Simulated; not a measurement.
Sr3BiN:
```yaml
crystal:
  lattice:
    - [5.22353, 0.00000, 0.00000]
    - [0.00000, 5.22353, 0.00000]
    - [0.00000, 0.00000, 5.22353]
  atoms:
    - { symbol: Sr, position: [0.50000, 0.50000, 0.00000] }
    - { symbol: Sr, position: [0.00000, 0.50000, 0.50000] }
    - { symbol: Sr, position: [0.50000, 0.00000, 0.50000] }
    - { symbol: Bi, position: [0.00000, 0.00000, 0.00000] }
    - { symbol: N, position: [0.50000, 0.50000, 0.50000] }
```

Relaxed with r²SCAN.

Q: Give charges and volumes of the independent atoms from Bader basins, plane-wave PAW r²SCAN.

A: 

| atom | Bader charge (e) | Bader volume (Å³) |
|---|---|---|
| Sr1 | +1.37 | 20.6 |
| Bi4 | -2.05 | 59.1 |
| N5 | -2.05 | 21.6 |

Space group Pm-3m (anti-perovskite). The workflow started from a Materials Project entry (that database holds measured and hypothetical structures alike); the Crystallography Open Database copy checked does not list it. Whether it is the stable phase at ambient conditions was not checked. The r²SCAN relaxation kept the symmetry of its start; its stability against distortions is not shown here. Scalar-relativistic: spin–orbit coupling is off unless named, which matters more the heavier the elements.

Potentials: the later of the program's two PAW sets.
